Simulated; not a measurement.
# PaHg (CsCl-type structure)

Computed with an electronic-structure code (plane waves, PAW, 420 eV cutoff): PBEsol, scalar-relativistic, collinear spin, Γ-centred 10×10×10 mesh, 0.05 eV Gaussian smearing; PAW files: the program's generated set soft_2.

```
Pa Hg
1.0
     3.63890    0.00000    0.00000
     0.00000    3.63890    0.00000
     0.00000    0.00000    3.63890
Pa Hg
1 1
Direct
  0.00000 0.00000 0.00000
  0.50000 0.50000 0.50000
```

The cell came from substitution into a structure type; no database entry of this phase was matched, which doesn't show that none exists.

Magnetic state: ferromagnetic, site spin moments Pa 0.19 μB.

The cell above was scaled in volume, its shape and atoms being fixed by the lattice's symmetry. Energies are counted from the cell above.

```json
{"V (Å³/atom)": "23.129", "ΔE (meV/atom)": "13.29", "P from the stress (GPa)": "4.58"}
{"V (Å³/atom)": "23.611", "ΔE (meV/atom)": "3.19", "P from the stress (GPa)": "2.16"}
{"V (Å³/atom)": "24.092", "ΔE (meV/atom)": "0.00", "P from the stress (GPa)": "-0.01"}
{"V (Å³/atom)": "24.574", "ΔE (meV/atom)": "2.99", "P from the stress (GPa)": "-1.94"}
{"V (Å³/atom)": "25.056", "ΔE (meV/atom)": "11.50", "P from the stress (GPa)": "-3.66"}
```

Q: Do the energies and the pressures agree? Compare −ΔE/ΔV between neighbouring points (1 meV/Å³ = 0.1602 GPa) with the mean of their pressures.

A: 
| interval (Å³/atom) | −ΔE/ΔV (GPa) | mean P (GPa) |
| --- | --- | --- |
| 23.13 to 23.61 | 3.4 | 3.4 |
| 23.61 to 24.09 | 1.1 | 1.1 |
| 24.09 to 24.57 | -1.0 | -1.0 |
| 24.57 to 25.06 | -2.8 | -2.8 |
They differ by 0.03 GPa at most.

Q: What do the two routes give for V0, B0 and B0′?

A: A third-order Birch–Murnaghan fit of the energies: V0 = 24.09 Å³/atom, B0 = 103 GPa, B0′ = 4.6. A polynomial of P in ln V, with B = −dP/d ln V at P = 0: V0 = 24.09 Å³/atom, B0 = 102 GPa, B0′ = 4.7.

B0·V0 = 102.6 GPa × 24.09 Å³ = 15.43 eV/atom sets the scale: near the minimum ΔE ≈ ½ B0 V0 x², with x = V/V0 − 1, and a pressure of 1.0 GPa squeezes the volume by about 1 %. At the ends of the curve: x = −4.0 % predicts 12.3 meV/atom and the run gives 13.3; x = +4.0 % predicts 12.4 meV/atom and the run gives 11.5. Compression costs more and expansion less than the parabola says, since the crystal stiffens as it shrinks; B0′ measures that.

For elements this heavy, spin–orbit coupling would shift levels and gaps; it isn't included here. The run wasn't fully tested for a lower electronic state. Site moments are of spin, integrated over atomic spheres. The run is a metal.

Time and hardware: 5 of the runs behind this (inputs of 2 atoms) took 4.5 to 8.5 s of wall time each (median 5.4 s), on 4 threads (processor not recorded). The program was a development build.
